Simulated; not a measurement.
Relaxed Mg$_{3}$Sb$_{2}$ (A-La2O3 type, space group P-3m1):

```yaml
crystal:
  lattice:
    - [4.55082, 0.00000, 0.00000]
    - [-2.27541, 3.94112, 0.00000]
    - [0.00000, 0.00000, 7.18056]
  atoms:
    - { symbol: Sb, position: [0.33333, 0.66667, 0.22416] }
    - { symbol: Sb, position: [0.66667, 0.33333, 0.77584] }
    - { symbol: Mg, position: [0.00000, 0.00000, 0.00000] }
    - { symbol: Mg, position: [0.33333, 0.66667, 0.63261] }
    - { symbol: Mg, position: [0.66667, 0.33333, 0.36739] }
```

Two-dimensional scan of atom 2 (Sb, nearest neighbour Mg at 2.822 Å; its periodic images, 4.6 Å or more away, move with it): u runs along (1.000, 0.000, 0.000), v along (0.000, 0.000, 1.000) (Cartesian). Cell and other atoms are fixed.

Method: PBEsol (plane waves to 420 eV, PAW, scalar-relativistic). k mesh 10×10×6 (Γ-centred), Fermi-Dirac smearing 0.05 eV. E stands for the smeared free energy. Points where atoms come too close for the PAW data are left out (x in tables, blank in figures). As the smearing reaches across the gap at some points, energies and forces of such displacements shift with the k mesh and the smearing. Mg3Sb2 was relaxed with its symmetry unable to fall. Spin-orbit coupling is left out, though Sb is heavy. The zero of ΔE is the undisplaced structure. Axes are in Å.

Q: What ΔE (meV/cell) does the calculation give at all points of the grid u = -0.710, -0.355, 0.000, 0.355, 0.710 by v = -0.710, -0.355, 0.000, 0.355, 0.710?

A: ΔE (meV/cell), with u across and v down:

| v \ u | -0.710 | -0.355 | 0.000 | 0.355 | 0.710 |
|---|---|---|---|---|---|
| -0.710 | x | 2200 | 1845 | 2200 | x |
| -0.355 | 2094 | 712 | 343 | 712 | 2094 |
| 0.000 | 1341 | 288 | 0 | 288 | 1341 |
| 0.355 | 1428 | 499 | 250 | 499 | 1428 |
| 0.710 | 2329 | 1195 | 898 | 1195 | 2329 |

(A displaced cell: forces are minus the slopes of the energy, force constants its curvatures, and phonons follow from these.)
